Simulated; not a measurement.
Is this Ga2AsP stable against decomposition?

Method: DFT PBE, scalar-relativistic, plane waves, PAW. Settings: cutoff 420 eV, Γ-centred meshes spaced at most about 0.3 Å⁻¹, and about 0.25 Å⁻¹ or finer for metals (2π included), Gaussian smearing. No spin polarisation.

The zero of energy is the elements' standard structures at the same level; no fitted shifts are applied. The references include black phosphorus.

All energies are static (0 K, no zero-point motion). The reference forms of As and P are held partly by dispersion forces, which this level lacks.

The competitors are the elements and 4 reference phases of this chemical system (from databases or known types: AsP, Ga2AsP, GaAs, GaP), relaxed at the same level; other known phases may be missing.

The candidate was reached from: random cell.

```
Ga P As
1.0
     3.43817    0.00000    0.00000
     0.00000    4.34638    2.76566
     0.00000   -4.34638    2.76566
Ga P As
2 1 1
Direct
  0.50000 0.72700 0.36830
  0.50000 0.36830 0.72700
  0.00000 0.32881 0.32881
  0.50000 0.99302 0.99302
```

Question: Where does it stand against these competitors?

Answer: Not stable. Its formation energy is 0.167 eV/atom. The lowest competing mixture at this composition is this:

```json
{"phase": "GaAs", "space group": "F-43m (No. 216)", "source": "COD", "share of atoms": "0.5000", "ΔE_f (eV/atom)": "-0.352"}
{"phase": "GaP", "space group": "F-43m (No. 216)", "source": "Materials Project", "share of atoms": "0.5000", "ΔE_f (eV/atom)": "-0.432"}
```

The mixture lies at -0.392 eV/atom, and the candidate lies 0.56 eV/atom above it. The candidate matches no cell in the subsets of the Crystallography Open Database and the Materials Project at hand. A phase this far over the hull is unlikely to be made.
